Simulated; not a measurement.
TiPbO$_{3}$ (tetragonal-perovskite type, space group P4mm)

```cif
data_O3PbTi
_chemical_formula_sum 'Ti1 Pb1 O3'
_space_group_name_H-M_alt 'P4mm'
_space_group_IT_number 99
_space_group_name_Hall 'P 4 -2'
_cell_length_a 3.84262
_cell_length_b 3.84262
_cell_length_c 4.48585
_cell_angle_alpha 90.000
_cell_angle_beta 90.000
_cell_angle_gamma 90.000
loop_
_atom_site_label
_atom_site_type_symbol
_atom_site_symmetry_multiplicity
_atom_site_Wyckoff_symbol
_atom_site_fract_x
_atom_site_fract_y
_atom_site_fract_z
_atom_site_occupancy
Ti1 Ti 1 b 0.50000 0.50000 0.47505 1
Pb1 Pb 1 a 0.00000 0.00000 0.02357 1
O1 O 1 b 0.50000 0.50000 0.86318 1
O2 O 2 c 0.00000 0.50000 0.37210 1
```

E(V) scan at fixed shape, V₀ the volume above. The atoms relax within the cell's symmetry.

Calculation: r2SCAN (plane waves to 500 eV, PAW, scalar-relativistic). k mesh 9×9×8 (Γ-centred), Fermi-Dirac smearing 0.05 eV. The energy includes the smearing's −TS. Stress and pressure are positive under compression. Some relaxations began with atoms very close together and may have settled on another branch. With the shape held, the modulus is that of even scaling; a crystal free to change shape is softer. Spin-orbit coupling is left out, though Pb is heavy. The PAW data are the program's earlier set. TiPbO3 is run without spin polarisation. TiPbO3 was relaxed with its symmetry unable to fall. The zero of ΔE is the relaxed starting cell.

The scan covers V/V₀ from 0.900 to 1.100 in 11 points.

Task: What is ΔE at V/V₀ = 1.100?

Result: 34.8 meV/atom.

Task: What is ΔE at V/V₀ = 0.900?

Result: 55.2 meV/atom.

Task: What pressure does the cell carry at V/V₀ = 0.900?

Result: 15.0 GPa.

(A scan under strain: stresses follow from slopes of the energy per volume, elastic moduli from its curvatures.)
